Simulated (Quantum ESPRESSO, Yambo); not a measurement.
# G0W0 results for OH2

```xyz
12
Lattice="-2.3247 2.3247 3.3753 2.3247 -2.3247 3.3753 2.3247 2.3247 -3.3753" Properties=species:S:1:pos:R:3 pbc="T T T"
H      0.7842     0.0000     4.5872
H      2.3247     0.7842     2.8995
H      1.5405     2.3247     1.2119
H      2.3247    -0.7842     2.8995
H      3.1089     0.0000     0.4758
H      2.3247     1.5405    -1.2119
H      1.5405     0.0000     0.4758
H      0.0000     0.7842     2.1634
O      0.0000     0.0000     5.1774
O      0.0000     2.3247     0.1145
O      0.0000     2.3247     3.2608
O      0.0000     0.0000     1.5732
```

The geometry is that of Materials Project entry mp-697085, symmetrised and not relaxed again.

Starting point: LDA (Quantum ESPRESSO, PseudoDojo norm-conserving, 84 Ry, without SOC). G0W0 in Yambo: 4×4×4 Γ-centred k mesh, 136 bands and a 8 Ry block in the screening, 136 bands in G with the Bruneval-Gonze terminator, plasmon pole fitted at 27.2 eV.

The LDA gap along the band path is 5.30 eV, the LDA gap between the mesh's edge points (Z → Γ) comes out as 5.30 eV and the G0W0 gap between the same points comes out as 8.62 eV. The LDA smallest direct gap on the mesh (at Γ) comes out as 5.60 eV and the G0W0 direct gap at that point is 8.92 eV.

```
k point  band  E LDA (eV)  E QP (eV)  shift (eV)     Z
-------  ----  ----------  ---------  ----------  ----
Γ          VB       -0.30      -2.19       -1.89  0.82
Γ          CB        5.30       6.72        1.43  0.87
Z          VB        0.00      -1.89       -1.89  0.82
Z          CB        8.97      10.70        1.73  0.87
```

Energies count from the LDA valence-band maximum.

Nearest settings tried, and what they do to the gap: 106 bands in W, 106 bands in G: +5 meV; 6 Ry block (137 vectors against 181): -57 meV; 2×2×2 mesh: +4 meV. So the settings aren't converged at that level.

The distance between layers or molecules is the database entry's, not relaxed here. Functionals without dispersion can leave it too large, which widens gaps and weakens the response across layers: the numbers belong to this cell.
